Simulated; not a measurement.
### Question
FeTe$_{2}$ in space group Pnnm (No. 58; Fe on 2a, Te on 4g) is relaxed with the unnamed program at the PBE level (PAW). What lattice parameters of the conventional cell result?

### Answer
a = 5.257 Å, b = 6.257 Å, c = 3.896 Å.

### Question
Give the free coordinates with the occupied sites.

### Answer
In one choice of origin and axes:

```
atom  site  symmetry       x       y       z
----  ----  --------  ------  ------  ------
Fe      2a     ..2/m  0.0000  0.0000  0.0000
Te      4g       ..m  0.2276  0.3614  0.0000
```

### Question
Is it a metal or does it have a gap at this level?

### Answer
A gap of 0.07 eV, indirect.

The first step of the workflow began from a Materials Project structure, measured or hypothetical; the Crystallography Open Database files this formula in space group No. 58, but the cells were not matched. Whether it is the stable phase at ambient conditions was not checked. The cell was relaxed with PBE under the symmetry of its start; whether a distortion lowers the energy is not shown. The run is not spin-polarised. Scalar-relativistic: spin–orbit coupling is off unless named, which matters more the heavier the elements.

Potentials: the later of the program's two PAW sets.
